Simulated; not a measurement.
# PaPtGe (BaPtSb-type structure)

Computed with an electronic-structure code (plane waves, PAW, 420 eV cutoff): PBEsol, scalar-relativistic, collinear spin, 8×8×8 k-mesh, Gaussian smearing of 0.05 eV; PAW files: the program's generated set soft_2.

```
CELL_PARAMETERS angstrom
4.30514 0.00000 0.00000
-2.15257 3.72836 0.00000
0.00000 0.00000 3.63846
ATOMIC_POSITIONS crystal
Pa 0.00000 0.00000 0.00000
Pt 0.66667 0.33333 0.50000
Ge 0.33333 0.66667 0.50000
```

The structure was built from a prototype; whether the compound forms in it isn't claimed.

Magnetic state: non-magnetic, site spin moments none.

Q: Which orbitals carry the states at the Fermi level, and how many states are there?

A: Within 0.1 eV of it: Pa 5f 58 %, Pa 6d 23 %, Ge 4p 9 % (shares among the projected shells). The density of states at the Fermi level is about 2.5 states/eV per cell, averaged over 0.3 eV.

Density of states (tetrahedra, averaged over 0.5 eV; states/eV per cell of 3 atoms; energy in eV from the Fermi level; projections on Löwdin-orthogonalised atomic orbitals, summed over sites):

```tsv
E	total	Pa 5f up	Pa 5f down	Pt 5d up	Pt 5d down	Pa 6d up	Ge 4p
-6.60	0.1	0.0	0.0	0.0	0.0	0.0	0.0
-6.10	1.9	0.0	0.0	0.3	0.3	0.2	0.5
-5.60	2.6	0.0	0.0	0.6	0.6	0.2	0.6
-5.10	2.4	0.0	0.0	0.8	0.8	0.1	0.4
-4.60	4.9	0.1	0.1	1.8	1.8	0.2	0.4
-4.10	5.9	0.1	0.1	2.4	2.4	0.2	0.2
-3.60	2.6	0.0	0.0	0.9	0.9	0.2	0.1
-3.10	1.8	0.0	0.0	0.5	0.5	0.2	0.1
-2.60	1.6	0.1	0.1	0.4	0.4	0.1	0.2
-2.10	2.0	0.1	0.1	0.3	0.3	0.2	0.6
-1.60	2.1	0.2	0.2	0.2	0.2	0.2	0.7
-1.10	2.1	0.2	0.2	0.2	0.2	0.3	0.6
-0.60	2.0	0.3	0.3	0.1	0.1	0.3	0.4
-0.10	2.5	0.7	0.7	0.1	0.1	0.3	0.3
0.40	7.0	2.9	2.9	0.1	0.1	0.3	0.1
0.90	15.1	6.6	6.6	0.3	0.3	0.4	0.2
1.40	4.9	1.7	1.7	0.1	0.1	0.5	0.2
1.90	1.8	0.4	0.4	0.1	0.1	0.3	0.2
2.40	0.8	0.1	0.1	0.0	0.0	0.1	0.1
2.90	1.4	0.1	0.1	0.1	0.1	0.4	0.2
3.40	3.0	0.1	0.1	0.1	0.1	0.9	0.3
3.90	2.5	0.1	0.1	0.1	0.1	0.7	0.3
4.40	1.6	0.0	0.0	0.0	0.0	0.4	0.2
4.90	2.3	0.0	0.0	0.1	0.1	0.5	0.4
5.40	1.4	0.0	0.0	0.0	0.0	0.3	0.3
5.90	1.4	0.0	0.0	0.0	0.0	0.3	0.4
```

With 45 valence electrons in the calculation's cell and no magnetic order, the bands, two electrons each, can't all be full or empty: band theory demands a metal. (Only strong correlation, outside this picture, could make a Mott insulator of it.)

Spin–orbit coupling, which matters for such heavy elements, is left out. The run wasn't fully tested for a lower electronic state. The starting moments died out; a magnetic state reached from other starts isn't excluded.

Time and hardware: a run of the calculation behind this (3 atoms in its input, 2 SCF iterations) took 36 s (wall time) on 4 threads of Arm Neoverse V1. Command: `dft run input.yaml --threads 4 --pin off --max-ram 4096MiB --backend cpu --events-out ev --progress --plain --runs-dir out`. The host was shared with other jobs. The program was a development build.
